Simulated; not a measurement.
Q: Ga₂Pt (fluorite or antifluorite type, Fm-3m) is relaxed with the unnamed program at the PBE level (PAW). What lattice parameters of the conventional cell result?

A: a = 6.007 Å.

The first step of the workflow began from a Materials Project structure, measured or hypothetical; the Crystallography Open Database files this formula in space group No. 225, but the cells were not matched. Whether it is the stable phase at ambient conditions was not checked. Symmetry was held in the PBE relaxation; whether a distortion lowers the energy is not shown. No spin polarisation was allowed. Scalar-relativistic: spin–orbit coupling is off unless named, which matters more the heavier the elements.

Potentials: the earlier of the program's two PAW sets.
